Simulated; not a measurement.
The end point of a relaxation of MnSi. Space group P2₁3 (No. 198), AFLOW prototype AB_cP8_198_a_a (B20, as in FeSi). Method: PBE (plane waves to 420 eV, PAW, scalar-relativistic).

```cif
data_Mn4Si4
_chemical_formula_sum 'Mn4 Si4'
_space_group_name_H-M_alt 'P 1'
_space_group_IT_number 1
_cell_length_a 4.51822
_cell_length_b 4.51822
_cell_length_c 4.51822
_cell_angle_alpha 90.000
_cell_angle_beta 90.000
_cell_angle_gamma 90.000
loop_
_space_group_symop_operation_xyz
  'x, y, z'
loop_
_atom_site_label
_atom_site_type_symbol
_atom_site_fract_x
_atom_site_fract_y
_atom_site_fract_z
_atom_site_occupancy
Mn1 Mn 0.13642 0.13642 0.13642 1
Mn2 Mn 0.63642 0.36358 0.86358 1
Mn3 Mn 0.86358 0.63642 0.36358 1
Mn4 Mn 0.36358 0.86358 0.63642 1
Si1 Si 0.84517 0.84517 0.84517 1
Si2 Si 0.34517 0.65483 0.15483 1
Si3 Si 0.15483 0.34517 0.65483 1
Si4 Si 0.65483 0.15483 0.34517 1
```

```yaml
volume_per_atom: 11.53 Å³
band_gap: "no gap: a metal close to half-metallic at this level (one spin channel is gapped at the Fermi level on this k-mesh, but the smeared net moment, 3.90 μB per cell, is not the whole number of a true half-metal)"
Density of states at the Fermi level: about 0.58 states/eV/atom (0.05 eV Fermi–Dirac broadening, 10×10×10 k-mesh)
magnetic_moment: net 0.49 μB/atom, ferromagnetic
shortest_distances: Mn–Si 2.28 Å; Mn–Mn 2.77 Å; Si–Si 2.79 Å
k-mesh: 10×10×10
```

Spin state reached: ferromagnetic (net 0.49 μB/atom), from parallel starting moments; other spin orders were not run from this start.

The run could not lose the symmetry of its start.
